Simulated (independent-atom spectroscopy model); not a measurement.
Simulated: angle-resolved photoelectron peak ratio of a uniform film on a substrate, with effective attenuation lengths from TPP-2M inelastic mean free paths (nominal band gaps) corrected for elastic scattering by the single-scattering albedo, Dirac-Hartree-Slater cross sections, magic-angle geometry in the dipole approximation. Angles are from the surface normal. Film Ga₂O₃ (5.5 g/cm³) on GaN (6.15 g/cm³), photon energy 9251.7 eV, peaks O 1s (film) and N 1s (substrate).

Attenuation lengths: 10.8 nm for the film peak in the film, 10.9 nm for the substrate peak in the film and 10.6 nm in the substrate.

Q: The model is R = R∞·[1 − exp(−d/(L_f cos θ))]/exp(−d/(L_s cos θ)), with L_f and L_s the lengths of the film and substrate peaks in the film, and R∞ = 2.185 the ratio of the two bulk signals. How thick is the film?

```tsv
emission angle (°)	film/substrate ratio
0	2.68
10	2.74
20	2.94
30	3.32
40	4.02
45	4.59
50	5.39
55	6.61
```

A: d = 8.7 nm. At normal emission 1 − exp(−d/L_f) = 0.554 and exp(−d/L_s) = 0.451, which gives R ≈ 2.68.
